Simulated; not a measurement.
LiTaO3:
```yaml
crystal:
  lattice:
    - [2.56788, 1.48256, 4.59858]
    - [-2.56788, 1.48256, 4.59858]
    - [0.00000, -2.96513, 4.59858]
  atoms:
    - { symbol: Li, position: [0.28265, 0.28265, 0.28265] }
    - { symbol: Li, position: [0.78265, 0.78265, 0.78265] }
    - { symbol: Ta, position: [0.99953, 0.99953, 0.99953] }
    - { symbol: Ta, position: [0.49953, 0.49953, 0.49953] }
    - { symbol: O, position: [0.61584, 0.22504, 0.86513] }
    - { symbol: O, position: [0.22504, 0.86513, 0.61584] }
    - { symbol: O, position: [0.86513, 0.61584, 0.22504] }
    - { symbol: O, position: [0.11584, 0.36513, 0.72504] }
    - { symbol: O, position: [0.72504, 0.11584, 0.36513] }
    - { symbol: O, position: [0.36513, 0.72504, 0.11584] }
```

x, y and z are the axes in which the lattice vectors are written.

Problem. Give the proper piezoelectric stress tensor with relaxed ions from r²SCAN in a plane-wave PAW code.

Solution. In C/m², rows x, y, z, Voigt columns; mesh uncertainty up to 0.01.
```
 0.00   0.00   0.00   0.00   2.83  -2.06
-2.06   2.06   0.00   2.83   0.00   0.00
 0.01   0.01   1.69   0.00   0.00   0.00
```

The elastic tensor of the same run (GPa):

```
 243  52.9  85.4  -8.6   0.0   0.0
52.9   243  85.4   8.6   0.0   0.0
85.4  85.4   287   0.0   0.0   0.0
-8.6   8.6   0.0  97.5   0.0   0.0
 0.0   0.0   0.0   0.0  97.5  -8.6
 0.0   0.0   0.0   0.0  -8.6  95.1
```

Problem. Convert to strain constants d = e·S.

Solution. In pC/N:
```
  0.0    0.0    0.0    0.0   27.4  -19.2
 -9.6    9.6    0.0   27.4    0.0    0.0
 -2.0   -2.0    7.1    0.0    0.0    0.0
```

Space group R3c. The cell was relaxed with r²SCAN under the symmetry of its start; of distortions, only those at the zone centre were tested. The run is not spin-polarised. Spin–orbit coupling is left out wherever it is not named.

Potentials: the earlier of the program's two PAW sets.
